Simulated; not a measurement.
Q: Each is relaxed and computed with an electronic-structure code at the PBEsol level (PAW). Which is the only metal?
A. GaP, CsCl type
B. AlP, P6_422 (Al on 3c, P on 3d)
C. CaO, CsCl type
D. GaAs, P4_2/mnm (Ga on 4g, As on 4f)

A: A, GaP, CsCl type. GaP: metal; AlP: gap 0.84 eV (indirect); CaO: gap 2.69 eV (indirect); GaAs: gap 0.48 eV. Constructed cells (a structure type filled with these elements, in neither database checked): GaP, CsCl type. Typed or built starts, not in the databases checked: AlP, P6_422 (Al on 3c, P on 3d); GaAs, P4_2/mnm (Ga on 4g, As on 4f). Not the usual ambient phase: GaP, CsCl type; AlP, P6_422 (Al on 3c, P on 3d); CaO, CsCl type; GaAs, P4_2/mnm (Ga on 4g, As on 4f). Unstable at this level: GaP, CsCl type; CaO, CsCl type. All cells were relaxed under the symmetry of their starts (and spin orders); stability against distortions was not tested throughout. Spin–orbit coupling is left out wherever it is not named.

Potentials: the earlier of the program's two PAW sets. The files were generated under PBE; for other functionals the program regenerates the frozen cores, and for LDA and PBEsol the local potential too.
